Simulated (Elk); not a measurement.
## Polar Kerr spectrum of CoIr (P-6m2)

```
Co Ir
1.0
     2.67464    0.00000    0.00000
    -1.33732    2.31631    0.00000
     0.00000    0.00000    4.10252
Co Ir
1 1
Direct
  0.00000 0.00000 0.00000
  0.66667 0.33333 0.50000
```

The source of the geometry is a structure from the Materials Project; atoms and cell stay fixed.

Settings: PBE, 14×14×8 k mesh, Fermi–Dirac smearing of 0.05 eV. Elk is version 11.2.3 with local patches, all-electron APW+lo. Site moments are integrated in spheres about the atoms. Seed fields start moments on Co1↑, Ir2↑.

Spin–orbit coupling is on, with moments along z. The ground state is converged again, to looser thresholds, on a 22×22×13 mesh, where the moments are read and the optical conductivity of independent particles is summed with a Lorentzian width of 0.4 eV and a Drude term of the same width. θ + iε = −σxy/(σxx √(1 + 4πiσxx/ω)) for light along z, polarised along x, and the spin magnetisation along +z, which has the majority spins' angular momentum along −z.

| ħω (eV) | rotation θ (°) | ellipticity ε (°) | Re σxx (10¹⁵ s⁻¹) | ω Im σxy (10³⁰ s⁻²) |
| --- | --- | --- | --- | --- |
| 0.40 | -0.070 | +0.140 | 10.72 | +0.077 |
| 0.60 | -0.155 | +0.191 | 8.99 | +0.208 |
| 0.80 | -0.253 | +0.172 | 8.21 | +0.343 |
| 1.00 | -0.300 | +0.113 | 8.06 | +0.425 |
| 1.20 | -0.314 | +0.070 | 8.31 | +0.497 |
| 1.40 | -0.320 | +0.034 | 8.80 | +0.616 |
| 1.60 | -0.320 | +0.004 | 9.33 | +0.779 |
| 1.80 | -0.315 | -0.023 | 9.65 | +0.943 |
| 2.00 | -0.309 | -0.043 | 9.63 | +1.064 |
| 2.20 | -0.299 | -0.071 | 9.27 | +1.102 |
| 2.39 | -0.267 | -0.090 | 8.70 | +0.979 |
| 2.59 | -0.234 | -0.074 | 8.01 | +0.809 |
| 2.79 | -0.233 | -0.042 | 7.37 | +0.751 |
| 2.99 | -0.258 | -0.017 | 6.90 | +0.794 |
| 3.19 | -0.313 | -0.012 | 6.60 | +0.936 |
| 3.39 | -0.372 | -0.069 | 6.39 | +1.082 |
| 3.59 | -0.369 | -0.157 | 6.23 | +1.042 |
| 3.79 | -0.319 | -0.215 | 6.06 | +0.866 |
| 3.99 | -0.265 | -0.239 | 5.86 | +0.671 |
| 4.19 | -0.210 | -0.253 | 5.59 | +0.462 |
| 4.39 | -0.144 | -0.238 | 5.30 | +0.246 |
| 4.59 | -0.099 | -0.192 | 5.00 | +0.125 |
| 4.79 | -0.078 | -0.137 | 4.68 | +0.092 |
| 4.99 | -0.086 | -0.075 | 4.39 | +0.144 |
| 5.19 | -0.127 | -0.029 | 4.15 | +0.258 |
| 5.39 | -0.180 | -0.015 | 3.95 | +0.363 |
| 5.59 | -0.219 | -0.023 | 3.76 | +0.414 |
| 5.79 | -0.248 | -0.031 | 3.60 | +0.440 |
| 5.99 | -0.277 | -0.037 | 3.47 | +0.466 |
| 6.19 | -0.322 | -0.031 | 3.37 | +0.522 |
| 6.39 | -0.428 | -0.054 | 3.32 | +0.669 |
| 6.59 | -0.527 | -0.207 | 3.31 | +0.787 |
| 6.78 | -0.475 | -0.423 | 3.31 | +0.710 |
| 6.98 | -0.280 | -0.549 | 3.36 | +0.478 |

What spin and orbital moments go with this spectrum?

Site moments (μB): Co1 1.56, Ir2 0.24. Cell moment 1.75 μB. Orbital moments in the spheres (μB, signed like the spin moments): Co1 +0.093, Ir2 -0.025.

Elk makes no search for lower states. An unnamed-code run of the same cell ends with similar spin moments, but no second code checked the orbital moments or the optical spectrum, which moves with the basis, the empty states and the mesh. Elk adds the coupling by second variation, which makes splittings of heavy p states low. These are results for the start and cell typed. The real compound can order otherwise, in a larger cell, or not at all, since semilocal functionals at zero temperature often overstate magnetism.

Timing: the Elk run behind this (2 atoms in its input) took 27 min of wall time on 2 threads of Arm Neoverse V1. The command was `OMP_NUM_THREADS=2 elk`. The host was shared, so the time is rough.
